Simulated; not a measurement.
According to PBEsol (plane waves, PAW), As in the cubic phase (I4_132; As on 8a) relaxes to a = 6.908 Å. As has 3 nearest neighbours from 2.44 Å (trigonal planar).

Electronic character: metallic (no gap). Gap from PBEsol with spin–orbit coupling: none (metallic).

An equation-of-state fit gives a bulk modulus of 32.3 GPa. The relaxed-ion elastic constants in GPa are C11 = 29.5, C12 = 32.9, C44 = 0.3. The highest mode at Γ lies at 193 cm^-1.

The start of the workflow was typed in or built on a structure type; neither database checked (COD, Materials Project) lists it. It is not the phase usual at ambient conditions (space group No. 166). The cell was relaxed with PBEsol under the symmetry of its start. At this level the phase is dynamically unstable (imaginary phonons). The volume moved by 54 % from the start of the relaxation. As this level gives no gap, shear constants depend on the k-mesh and smearing (Fermi–Dirac, 0.1 eV here). As this level gives no gap, phonon frequencies hold no LO–TO term and depend on the k-mesh and smearing (Fermi–Dirac, 0.1 eV here). Scalar-relativistic: spin–orbit coupling is off unless named, which matters more the heavier the elements.

Potentials: the earlier of the program's two PAW sets. The files were generated under PBE; for other functionals the program regenerates the frozen cores, and for LDA and PBEsol the local potential too.
